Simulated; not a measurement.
A distorted cell of Cu$_{3}$Au (Cu3Au type):

```yaml
crystal:
  lattice:
    - [7.56101, 0.00000, 0.00000]
    - [0.00000, 3.78050, 0.00000]
    - [0.00000, 0.00000, 3.78050]
  atoms:
    - { symbol: Cu, position: [0.00000, 0.50000, 0.53294] }
    - { symbol: Cu, position: [0.50000, 0.50000, 0.46706] }
    - { symbol: Cu, position: [0.25000, 0.50000, 0.00000] }
    - { symbol: Cu, position: [0.75000, 0.50000, 0.00000] }
    - { symbol: Cu, position: [0.25000, 0.00000, 0.50000] }
    - { symbol: Cu, position: [0.75000, 0.00000, 0.50000] }
    - { symbol: Au, position: [0.00000, 0.00000, 0.03703] }
    - { symbol: Au, position: [0.50000, 0.00000, 0.96297] }
```

Level of theory: PBE (plane waves to 420 eV, PAW, scalar-relativistic). k mesh 6×12×12 (Γ-centred), Fermi-Dirac smearing 0.05 eV. Stress and pressure are positive under compression. With partly filled bands, energies and forces of such displacements shift with the k mesh and the smearing. Cu3Au is run without spin polarisation. Cu3Au was relaxed with its symmetry unable to fall. Spin-orbit coupling is left out, though Au is heavy.

Question: What forces act on the atoms (eV/Å, Cartesian)?

Answer: 
| atom | Fx | Fy | Fz |
|---|---|---|---|
| Cu1 | 0.000 | 0.000 | -0.177 |
| Cu2 | 0.000 | 0.000 | 0.177 |
| Cu3 | 0.000 | 0.000 | 0.000 |
| Cu4 | 0.000 | 0.000 | 0.000 |
| Cu5 | 0.000 | 0.000 | 0.000 |
| Cu6 | 0.000 | 0.000 | 0.000 |
| Au7 | 0.000 | 0.000 | -0.619 |
| Au8 | 0.000 | 0.000 | 0.619 |

Question: What is the stress tensor (GPa)?

Answer: 
```
    1.3      0.0      0.0
    0.0     -0.1      0.0
    0.0      0.0      0.7
```
The pressure, a third of the trace, is 0.6 GPa.

(For displaced atoms, the force is minus the slope of the energy, and its curvature is a force constant, which sets phonon frequencies.)
